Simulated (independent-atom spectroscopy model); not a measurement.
X-ray reflectivity of Sc / Al / MgO / Pt / Si

Model calculation of the specular X-ray reflectivity by Parratt recursion with Névot-Croce roughness and Henke factors; no beam divergence or background; θ is the grazing angle of incidence, not 2θ. Photon energy 8047.8 eV; layers from the top.

```csv
layer,density (g/cm³),thickness (nm),roughness of its top (nm)
Sc,2.78,8.73,0.55
Al,2.49,1.64,0.55
MgO,3.1,3.54,0.55
Pt,21.03,37.6,0.98
Si,2.33,substrate,0.67
```

```
θ (°)  log₁₀ R
 0.07    -0.02
 0.09    -0.02
 0.11    -0.03
 0.13    -0.04
 0.15    -0.05
 0.17    -0.06
 0.19    -0.07
 0.21    -0.08
 0.23    -0.10
 0.25    -0.12
 0.27    -0.15
 0.29    -0.18
 0.31    -0.22
 0.33    -0.25
 0.35    -0.23
 0.37    -0.20
 0.39    -0.16
 0.41    -0.14
 0.43    -0.14
 0.45    -0.15
 0.47    -0.16
 0.49    -0.19
 0.51    -0.23
 0.53    -0.29
 0.55    -0.37
 0.57    -0.49
 0.59    -0.66
 0.61    -0.84
 0.63    -0.99
 0.65    -1.06
 0.67    -1.27
 0.69    -1.34
 0.71    -1.36
 0.73    -1.66
 0.75    -1.89
 0.77    -1.78
 0.79    -1.91
 0.81    -2.41
 0.83    -2.75
 0.85    -2.32
 0.87    -2.17
 0.89    -2.35
 0.91    -2.86
 0.93    -2.59
 0.95    -2.24
 0.97    -2.28
 0.99    -2.72
 1.01    -3.10
 1.03    -2.64
 1.05    -2.55
 1.07    -2.84
 1.09    -3.75
 1.11    -3.97
 1.13    -3.24
 1.15    -3.05
 1.17    -3.09
 1.19    -3.46
 1.21    -4.71
 1.23    -3.45
 1.25    -3.04
```

The reflectivity stays below one half from 0.55° on. Away from its ends the grid shows 7 minima deeper than 0.02 in log₁₀ R, and log₁₀ R is -3.0 at 1.25°.
